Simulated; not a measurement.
LiTaS$_{2}$:
```xyz
8
Lattice="3.3125 0.0000 0.0000 -1.6562 2.8687 0.0000 0.0000 0.0000 12.6390" Properties=species:S:1:pos:R:3 pbc="T T T"
S      0.0000     1.9125     7.8998
Ta     0.0000     0.0000     9.4793
S      0.0000     1.9125    11.0587
Li     0.0000     0.0000     0.0000
S      1.6562     0.9562     1.5803
Ta     0.0000     0.0000     3.1598
S      1.6562     0.9562     4.7392
Li     0.0000     0.0000     6.3195
```

x, y and z are the axes in which the lattice vectors are written.

### Question
Give the high-frequency dielectric tensor and the Born effective charge tensors of the independent atoms from DFPT, PBE+D3(BJ) (plane waves, PAW).

### Answer

ε∞:
```
13.8  0.00  0.00
0.00  13.8  0.00
0.00  0.00  7.16
```
Z* of atom 1 (S), rows: field, columns: displacement, in e:
```
-0.50   0.00   0.00
 0.00  -0.50   0.00
 0.00   0.00  -1.13
```
Z* of atom 2 (Ta), rows: field, columns: displacement, in e:
```
-0.03   0.00   0.00
 0.00  -0.03   0.00
 0.00   0.00   0.16
```
Z* of atom 4 (Li), rows: field, columns: displacement, in e:
```
1.03  0.00  0.00
0.00  1.03  0.00
0.00  0.00  2.11
```

Static charges for comparison (Bader): S1 -1.19, Ta2 +1.51, Li4 +0.87 e. Born charges measure polarisation by displacement and can exceed these by far.

Space group P6_3/mmc. A made-up cell: these elements were put on the sites of a structure type; the Crystallography Open Database copy checked does not list it. Its standing as an ambient phase is unchecked. The cell was relaxed with PBE+D3(BJ) under the symmetry of its start; whether a distortion lowers the energy is not shown. The run is not spin-polarised. Scalar-relativistic: spin–orbit coupling is off unless named, which matters more the heavier the elements.

Potentials: the later of the program's two PAW sets.
